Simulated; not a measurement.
NaB4 and its competing phases

These are results of DFT PBE, scalar-relativistic, plane waves, PAW, not measurements. Settings: cutoff 420 eV, Γ-centred meshes spaced at most about 0.3 Å⁻¹, and about 0.25 Å⁻¹ or finer for metals (2π included), Gaussian smearing. No spin polarisation.

Formation energies are uncorrected and refer to the elements' standard structures at the same level.

These are static total energies at zero pressure.

The competitors are the elements and 3 reference phases of this chemical system (from databases or known types: Na2B29, Na3B20, NaB15), relaxed at the same level; other known phases may be missing.

The candidate was reached from: Na between sheets of the B type, stage 1.

```xyz
5
Lattice="3.1285 0.0000 0.0000 0.0000 4.1004 0.0000 0.0000 0.0000 5.5291" Properties=species:S:1:pos:R:3 pbc="T T T"
Na    1.5643    2.0502    2.7645
B     1.5643    0.0000    0.9246
B     0.0000    0.0000    4.4766
B     0.0000    0.0000    1.0525
B     1.5643    0.0000    4.6045
```

Task: Into what would it decompose?

Result: Its formation energy is 0.561 eV/atom. The lowest competing mixture at this composition is this:

| phase | space group | source | share of atoms | ΔE_f (eV/atom) |
| --- | --- | --- | --- | --- |
| Na | - | element | 0.0800 | -0.0014 |
| Na3B20 | Cmmm (No. 65) | Materials Project | 0.9200 | -0.060 |

The lowest database cell of Na (-0.0014) lies slightly below the reference, hence the non-zero entry.

The mixture lies at -0.055 eV/atom, and the candidate lies 0.62 eV/atom above it. The candidate matches no cell in the subsets of the Crystallography Open Database and the Materials Project at hand. A phase this far over the hull is unlikely to be made. Shaken at random and relaxed again it fell by 0.34 eV/atom, so it probably isn't a firm minimum. It holds B–B chains (shortest 1.57 Å).
